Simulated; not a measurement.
A starting guess for CuCl:

```yaml
crystal:
  lattice:
    - [0.00000, 2.71010, 2.71010]
    - [2.71010, 0.00000, 2.71010]
    - [2.71010, 2.71010, 0.00000]
  atoms:
    - { symbol: Cu, position: [0.00000, 0.00000, 0.00000] }
    - { symbol: Cl, position: [0.75000, 0.75000, 0.75000] }
```

Q: What pressure does plane-wave PAW PBEsol find here?

A: -3.8 GPa.

Q: Cell and atoms are relaxed under the start's symmetry. What changes?

A: The volume shrinks by 7.0 % and the energy changes by -18 meV/atom; space group F-43m. Structure at the end of this first relaxation, on a coarse k-mesh:
```yaml
crystal:
  lattice:
    - [0.00000, 2.64496, 2.64496]
    - [2.64496, 0.00000, 2.64496]
    - [2.64496, 2.64496, 0.00000]
  atoms:
    - { symbol: Cu, position: [0.00000, 0.00000, 0.00000] }
    - { symbol: Cl, position: [0.75000, 0.75000, 0.75000] }
```

The cell was relaxed with PBEsol under the symmetry of its start. The run is not spin-polarised.

Potentials: the earlier of the program's two PAW sets. The files were generated under PBE; for other functionals the program regenerates the frozen cores, and for LDA and PBEsol the local potential too.
